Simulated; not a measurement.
Polymorphs of InSb, each relaxed with PBEsol (plane waves, PAW):

A: wurtzite (P6_3mc)
a = b = 4.597 Å, c = 7.566 Å, α = β = 90.00°, γ = 120.00°

| atom | site | symmetry | x | y | z |
|---|---|---|---|---|---|
| In | 2b | 3m. | 0.3333 | 0.6667 | 0.0004 |
| Sb | 2b | 3m. | 0.3333 | 0.6667 | 0.3746 |

B: P3_221
a = b = 4.587 Å, c = 10.032 Å, α = β = 90.00°, γ = 120.00°

```
atom  site  symmetry       x       y       z
----  ----  --------  ------  ------  ------
In      3a       .2.  0.4444  0.4444  0.0000
Sb      3b       .2.  0.4636  0.4636  0.5000
```

Order them by energy per atom at 0 K (lowest first) at the level PBEsol.

A (+0 meV/atom), B (+78 meV/atom)

Typed or built starts, not in the databases checked: A; B. Not the usual ambient phase: A; B. All cells were relaxed under the symmetry of their starts (and spin orders); stability against distortions was not tested throughout. Scalar-relativistic: spin–orbit coupling is off unless named, which matters more the heavier the elements.

Energies hold the estimated change up to a 700 eV cutoff; steps of a few meV lie near the error of the meshes.

Potentials: the earlier of the program's two PAW sets. The files were generated under PBE; for other functionals the program regenerates the frozen cores, and for LDA and PBEsol the local potential too.
